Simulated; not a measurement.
K₃V₃O₈:
```
K3V3O8
1.0
    5.62913     0.00000     0.00000
   -2.81456     4.87497     0.00000
    0.00000     0.00000     7.37078
K V O
3 3 8
Direct
  0.00000   0.00000   0.00000
  0.33333   0.66667   0.31515
  0.66667   0.33333   0.68485
  0.00000   0.00000   0.50000
  0.33333   0.66667   0.74209
  0.66667   0.33333   0.25791
  0.33333   0.66667   0.96543
  0.66667   0.33333   0.03457
  0.33251   0.16625   0.34046
  0.66749   0.83375   0.65954
  0.16625   0.33251   0.65954
  0.83375   0.66749   0.34046
  0.83375   0.16625   0.34046
  0.16625   0.83375   0.65954
```
The run started spin-polarised and ended ferromagnetic.

Relaxed with r²SCAN.

### Question
Map the spin density (μB/Å³) on the plane through (0.000, 0.000, 0.000) spanned by u = [0, 0, 1] and v = [1, -1, 0] in lattice vectors, from r²SCAN in a plane-wave PAW code.

### Answer
x is the fraction of u, y of v (the angle between them is 90°; rows are the nearest grid lines); atoms in the plane: K at (0.00, 0.00), K at (0.32, 0.33), K at (0.68, 0.67), V at (0.50, 0.00), V at (0.74, 0.33), V at (0.26, 0.67), O at (0.97, 0.33), O at (0.03, 0.67), O at (0.34, 0.83), O at (0.66, 0.17).
```
|00000000000000001599510000000000000000|
|00000000000000000024521000000000000000|
|00000000000000000002210000000000000000|
|00000000000000000000000000000000000000|
|00000000000000000000000000000000000000|
|00000000000000000000000000000000000000|
|00000000000000000000000000000000000000|
|00000000000000000000000000000000000000|
|00000000000000000000000000000000000000|
|00000000000000000000000000000000000000|
|00000000000000000000000000000000000000|
|00000000000000000000000000000000000000|
|00000000000000000000000000000000000000|
|00000000000000000000000000000000000000|
|00000000000000000000000000000000000000|
|00000000000000000000000000000000000000|
|00000000000000000000000000000000000000|
|00000000000000000000000000000000000000|
|00000000000000000000000000000000000000|
|00000000000000000000000000000000000000|
|00000000000000000000000000000000000000|
|00000000000000001220000000000000000000|
|00000000000000012542000000000000000000|
|00000000000000001599510000000000000000|
```
Scale: ten equal steps from -0.030 (start of '0') to 2.28 (end of '9'), in the order '0123456789'; x runs from 0.000 to 1.00, y from 0.000 (bottom) to 1.00 (top).

The density is the valence pseudo-density with augmentation charge, so density and ELF within about 1 Å of a nucleus are not all-electron values.

Space group P-3m1. The workflow started from a Materials Project entry (that database holds measured and hypothetical structures alike); the Crystallography Open Database copy checked does not list it. Its standing as an ambient phase is unchecked. Symmetry was held in the r²SCAN relaxation; its stability against distortions is not shown here. Spin order of the final state: ferromagnetic, the only order run, not a proven ground state. Other orbital occupations within this spin state were not tried. No Hubbard U is applied.

Potentials: the later of the program's two PAW sets.
